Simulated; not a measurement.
Relaxed ZrSiO₄ (zircon type, space group I4_1/amd):

```
CELL_PARAMETERS angstrom
     -3.33873     3.33873     3.01174
      3.33873    -3.33873     3.01174
      3.33873     3.33873    -3.01174
ATOMIC_POSITIONS crystal
  O  0.13590 0.31966 0.81624
  O  0.61410 0.93034 0.68376
  O  0.24658 0.93034 0.31624
  O  0.50342 0.31966 0.18376
  O  0.68034 0.86410 0.18376
  O  0.06966 0.75342 0.68376
  O  0.06966 0.38590 0.31624
  O  0.68034 0.49658 0.81624
  Si 0.50000 0.50000 0.00000
  Si 0.25000 0.75000 0.50000
  Zr 0.75000 0.25000 0.50000
  Zr 0.00000 0.00000 0.00000
```

A phonon eigenvector at Γ is frozen into this cell: atom i moves by Q times the vector below, so Q is the largest atomic displacement, in Å. The cell is held.

```
atom       x       y      z
----  ------  ------  -----
O1     1.000   0.000  0.000
O2     1.000   0.000  0.000
O3    -1.000   0.000  0.000
O4    -1.000   0.000  0.000
O5     0.000  -1.000  0.000
O6     0.000   1.000  0.000
O7     0.000  -1.000  0.000
O8     0.000   1.000  0.000
```

Atoms not listed stay in place.

Computed with PBE (plane waves to 420 eV, PAW, scalar-relativistic). k mesh 6×6×6 (Γ-centred), Fermi-Dirac smearing 0.05 eV. The energy includes the smearing's −TS. ZrSiO4 is run without spin polarisation. ZrSiO4 was relaxed with its symmetry unable to fall. ΔE is measured from the undisplaced structure.

| Q (Å) | ΔE (meV/cell) |
|---|---|
| -0.180 | 1165 |
| -0.120 | 514 |
| -0.060 | 128 |
| 0.000 | 0 |
| 0.060 | 128 |
| 0.120 | 514 |
| 0.180 | 1165 |

Which DFPT wavenumber at Γ belongs to this mode?
A) 966 cm⁻¹
B) 201 cm⁻¹
C) 388 cm⁻¹
D) 519 cm⁻¹

C, 388 cm⁻¹. The curvature of the scan gives 388 cm⁻¹

(A displaced cell: forces are minus the slopes of the energy, force constants its curvatures, and phonons follow from these.)
